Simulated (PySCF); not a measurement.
**F2In+ (SMILES [F][In+][F]): properties at several levels of theory**

```json
[
 {"quantity": "highest occupied level", "value": "-16.10 eV", "level": "PBE/def2-TZVPD, PySCF", "conditions": "[1]"},
 {"quantity": "highest occupied level", "value": "-16.49 eV", "level": "r2SCAN/def2-TZVPD, PySCF", "conditions": "[1]"},
 {"quantity": "highest occupied level", "value": "-16.48 eV", "level": "r2SCAN/def2-TZVPD, PySCF", "conditions": "[2]"},
 {"quantity": "mean static polarisability", "value": "24.6 bohr³", "level": "PBE/def2-TZVPD, PySCF", "conditions": "[1]"},
 {"quantity": "mean static polarisability", "value": "23.7 bohr³", "level": "r2SCAN/def2-TZVPD, PySCF", "conditions": "[2]"},
 {"quantity": "mean static polarisability", "value": "23.6 bohr³", "level": "r2SCAN/def2-TZVPD, PySCF", "conditions": "[1]"},
 {"quantity": "orbital gap", "value": "4.55 eV", "level": "PBE/def2-TZVPD, PySCF", "conditions": "[1]"},
 {"quantity": "orbital gap", "value": "5.18 eV", "level": "r2SCAN/def2-TZVPD, PySCF", "conditions": "[2]"},
 {"quantity": "orbital gap", "value": "5.22 eV", "level": "r2SCAN/def2-TZVPD, PySCF", "conditions": "[1]"}
]
```

[1] gas phase, geometry PBE0-D3(BJ)/def2-TZVP. [2] gas phase, geometry r2SCAN-D4/def2-TZVP.

Each value carries the errors of the level beside it; levels differ from row to row.
